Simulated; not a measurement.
# Alloying W with Mo

Level of theory: DFT PBEsol, scalar-relativistic, plane waves, PAW. (420 eV cutoff, 12×12×8 k-mesh, Gaussian smearing of 0.10 eV, no spin polarisation)

Reference structure (relaxed):

```yaml
crystal:
  lattice:
    - [3.15433, 0.00000, -3.15433]
    - [-3.15433, -3.15433, 0.00000]
    - [-3.15433, 3.15433, -3.15433]
  atoms:
    - { symbol: W, position: [0.33333, 0.66667, 0.66667] }
    - { symbol: W, position: [0.66667, 0.33333, 0.83333] }
    - { symbol: W, position: [0.33333, 0.66667, 0.16667] }
    - { symbol: W, position: [0.66667, 0.33333, 0.33333] }
    - { symbol: W, position: [0.00000, 0.00000, 0.50000] }
    - { symbol: W, position: [0.00000, 0.00000, 0.00000] }
```

Mo takes some of the 6 W sites (atoms counted from 1 in the order above); cell and atoms are relaxed within the symmetry of each ordered start. The mixing energy is per mixed site over the two end members in this structure and cell, which needn't be the stable phases, so a gain doesn't show that the mixture is stable. These are small ordered cells, not random alloys.

Spin–orbit coupling is left out, which can shift energies with elements as heavy as these.

Task: Give the relaxed cell with Mo on sites 1 2 4 5 6.

Result:
```yaml
crystal:
  lattice:
    - [3.13446, 0.00000, -3.13446]
    - [-3.13446, -3.13446, 0.00000]
    - [-3.13264, 3.13264, -3.13264]
  atoms:
    - { symbol: Mo, position: [0.33333, 0.66667, 0.66667] }
    - { symbol: Mo, position: [0.66667, 0.33333, 0.83388] }
    - { symbol: W, position: [0.33333, 0.66667, 0.16667] }
    - { symbol: Mo, position: [0.66667, 0.33333, 0.33403] }
    - { symbol: Mo, position: [0.00000, 0.00000, 0.49945] }
    - { symbol: Mo, position: [0.00000, 0.00000, 0.99930] }
```
Mixing energy -2.3 meV/site, space group P-3m1 (164).

Cost: 8 runs of about 8 core-minutes in all, on Intel Xeon 6975P-C (Granite Rapids) (shared hosts).